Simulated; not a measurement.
MoF6 in space group Im-3m (No. 229; Mo on 2a, F on 12e) under volume change, DFT-r²SCAN+D4 with PAW potentials, atoms relaxed at each volume in a fixed cubic cell.

```
V (Å³/atom)  E − E(relaxed) (meV/atom)  P (GPa)  gap on the k-mesh (eV)
-----------  -------------------------  -------  ----------------------
17.054                             3.9     0.93                    4.72
17.616                             1.5     0.52                    4.72
18.179                             0.3     0.20                    4.73
18.741                             0.0     0.01                    4.74
19.303                             0.3    -0.14                    4.75
19.865                             1.0    -0.23                    4.75
20.427                             1.9    -0.27                    4.76
```

Task: What does a third-order Birch–Murnaghan fit give for V₀, B₀ and B′?

Result: V₀ = 18.73 Å³/atom, B₀ = 5.8 GPa, B′ = 12.6.

Task: How does the gap respond to pressure near equilibrium?

Result: dE_g/d ln V ≈ 0.3 eV, so dE_g/dP = −(dE_g/d ln V)/B₀ ≈ -45 meV/GPa (for the gap sampled on this mesh).

The workflow started from a Materials Project entry (that database holds measured and hypothetical structures alike); the Crystallography Open Database copy checked does not list it. COD files the formula under space group No. 62. Whether it is the stable phase at ambient conditions was not checked. The cell was relaxed with r²SCAN+D4 under the symmetry of its start; whether a distortion lowers the energy is not shown. No spin polarisation was allowed. No Hubbard U is applied. Scalar-relativistic: spin–orbit coupling is off unless named, which matters more the heavier the elements.

Potentials: the later of the program's two PAW sets.
